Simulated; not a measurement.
### Question
BaMoO₃ (cubic perovskite, Pm-3m) is relaxed with PBE (plane waves, PAW). What lattice parameters of the conventional cell result?

### Answer
a = 4.060 Å.

### Question
Is it a metal or does it have a gap at this level?

### Answer
No gap at this level.

The first step of the workflow began from a Materials Project structure, measured or hypothetical; the Crystallography Open Database copy checked does not list it. Its standing as an ambient phase is unchecked. Symmetry was held in the PBE relaxation; whether a distortion lowers the energy is not shown. The run is not spin-polarised. No Hubbard U is applied. Spin–orbit coupling is left out wherever it is not named.

Potentials: the later of the program's two PAW sets.
